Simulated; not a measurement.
Ag2S (anti-fluorite)

```
Ag2S
1.0
    0.00000     3.00635     3.00635
    3.00635     0.00000     3.00635
    3.00635     3.00635     0.00000
S Ag
1 2
Direct
  0.00000   0.00000   0.00000
  0.25000   0.25000   0.25000
  0.75000   0.75000   0.75000
```

A phonon eigenvector at Γ is frozen into this cell: atom i moves by Q times the vector below, so Q is the largest atomic displacement, in Å. The cell is held. It is one choice among 3 degenerate patterns.

| atom | x | y | z |
|---|---|---|---|
| Ag2 | 0.000 | 0.000 | -1.000 |
| Ag3 | 0.000 | 0.000 | 1.000 |

Atoms not listed stay in place.

Method: LDA (plane waves to 420 eV, PAW, scalar-relativistic). k mesh 13×13×13 (Γ-centred), Fermi-Dirac smearing 0.05 eV. Energies are smeared free energies. With partly filled bands, energies and forces of such displacements shift with the k mesh and the smearing. Ag2S was placed on the fluorite prototype; in this space group it isn't among the measured cells at hand, so whether it has been observed is unchecked; the measured ambient cells at hand have space group No. 14. Ag2S was relaxed with its symmetry unable to fall. At this level the bands of Ag2S touch or barely overlap. The PAW data are the program's earlier set. ΔE is measured from the undisplaced structure. The last digit holds for this mesh only.

```csv
Q (Å),ΔE (meV/cell)
-0.2800,442.9
-0.2333,260.2
-0.1867,143.7
-0.1400,withheld
-0.0933,28.9
-0.0467,6.8
0.0000,0.0
0.0467,6.8
0.0933,28.9
0.1400,withheld
0.1867,143.7
0.2333,260.2
0.2800,442.9
```

**Question.** Fit an even polynomial form (powers 2, 4, 6) to the given rows and predict ΔE at Q = 0.1400.

**Answer.** Least squares on the 11 given rows: ΔE = (3068)·Q² + (28150)·Q⁴ + (60990)·Q⁶, in meV/cell with Q in Å; root-mean-square residual 0.03 meV/cell. At 0.1400 the fit gives 71.4 meV/cell; the calculation gives 71.4 meV/cell, the same to the digits shown. The quadratic term alone would give 60.1 meV/cell.

(A displaced cell: forces are minus the slopes of the energy, force constants its curvatures, and phonons follow from these.)
